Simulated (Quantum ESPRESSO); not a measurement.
K$_{2}$LiAlH$_{6}$, space group Fm-3m (No. 225):

```xyz
10
Lattice="0.0000 3.8803 3.8803 3.8803 0.0000 3.8803 3.8803 3.8803 0.0000" Properties=species:S:1:pos:R:3 pbc="T T T"
K      5.8205     5.8205     5.8205
K      1.9402     1.9402     1.9402
Li     3.8803     3.8803     3.8803
Al     0.0000     0.0000     0.0000
H      1.7686     3.8803     3.8803
H      5.9921     3.8803     3.8803
H      3.8803     1.7686     3.8803
H      3.8803     5.9921     3.8803
H      3.8803     3.8803     1.7686
H      3.8803     3.8803     5.9921
```
The geometry is a computed Materials Project entry, not a measured one. It is K2LiAlH6 in Fm-3m; whether this form has been observed was not checked. Stability against distortions was not tested. Forces on the atoms reach 0.12 eV/Å at this level.

```csv
site,Wyckoff letter,site symmetry
K,c,-43m
Li,b,m-3m
Al,a,m-3m
H,e,4mm
```

Cores are frozen. Against all-electron runs on small test molecules, this scheme's |Vzz| missed by −3 to +1 % on H.

### Question
Where does symmetry force the field gradient to vanish or to be axial, and what does the PAW reconstruction of the field gradient on a scalar-relativistic PBE ground state (a modified build of Quantum ESPRESSO, JTH datasets) give?

### Answer
```
site                                by symmetry  Vzz (a.u.)   η_Q
----  -----------------------------------------  ----------  ----
K                         vanishes (cubic site)           0     –
Li                        vanishes (cubic site)           0     –
Al                        vanishes (cubic site)           0     –
H     axial, η = 0 (an axis of order 3 or more)       0.061  0.00
```
